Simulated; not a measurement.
Eu (bcc (W type)), relaxed with r²SCAN+D4 (plane waves, PAW): a = 4.426 Å, b = 4.426 Å, c = 4.426 Å, α = 90.00°, β = 90.00°, γ = 90.00°.

```
Item                                                                            Value
---------------------------  --------------------------------------------------------
B₀ by P(V) fit (GPa)                                                             14.6
spin order and moments (μB)  ferromagnetic; net 7.85 per atom; largest site about 7.8
```

The same phase is relaxed and computed with LDA in the same code. What are the cell and these values now?

a = 4.105 Å, b = 4.105 Å, c = 4.105 Å, α = 90.00°, β = 90.00°, γ = 90.00°.

* **B₀ by P(V) fit (GPa)**: 19.5
* **spin order and moments (μB)**: ferromagnetic; net 7.16 per atom; largest site about 7.2

Caveat: open 4f shells can settle in a state that is not the lowest. Spin orders computed, not proven ground states: Eu, bcc (W type) with r²SCAN+D4 ferromagnetic; Eu, bcc (W type) with LDA ferromagnetic. Relaxed far from the usual cell of the phase: Eu, bcc (W type) with LDA. All cells were relaxed under the symmetry of their starts (and spin orders); stability against distortions was not tested throughout. No Hubbard U is applied. Spin–orbit coupling is left out wherever it is not named.

Potentials: the later of the program's two PAW sets.

The program is a plane-wave DFT code.
